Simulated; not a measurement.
TlI (P-6m2) at 2 levels of theory

One geometry, relaxed with PBE; plane waves with PAW potentials, scalar-relativistic unless the row names spin-orbit coupling. Gaps are the least over mesh and band path; pressure is positive in compression.

```cif
data_structure
_symmetry_space_group_name_H-M 'P-6m2'
_symmetry_Int_Tables_number 187
_cell_length_a 4.8295
_cell_length_b 4.8295
_cell_length_c 4.4797
_cell_angle_alpha 90.000
_cell_angle_beta 90.000
_cell_angle_gamma 120.000
_cell_volume 90.49
loop_
_atom_site_label
_atom_site_type_symbol
_atom_site_symmetry_multiplicity
_atom_site_Wyckoff_symbol
_atom_site_fract_x
_atom_site_fract_y
_atom_site_fract_z
_atom_site_occupancy
Tl1 Tl 1 c 0.33333 0.66667 0.00000 1
I1 I 1 f 0.66667 0.33333 0.50000 1
```

```
level  cutoff (eV)  k mesh  gap (eV)  pressure (GPa)
  PBE          420   6×6×6      2.00             0.0
```

**Question.** What comes out on the same cell with PBE with spin-orbit coupling?

**Answer.**
| level | cutoff (eV) | k mesh | gap (eV) | pressure (GPa) |
| --- | --- | --- | --- | --- |
| PBE with spin-orbit coupling | 420 | 6×6×6 | 1.30 | -0.2 |

Spin-orbit coupling matters for the bands of heavy elements and enters only rows that name it.

The cell was found from a structure generator's guess, not taken from experiment.

Wall times with 2 atoms in the input, where recorded: PBE cell relaxation, 11 s; PBE single point, 31 s; PBE single point with spin-orbit coupling, 72 s. They ran on one thread of Arm Neoverse V1. Each time covers all that its run computed. The hosts were shared with other jobs. The program was a development build.
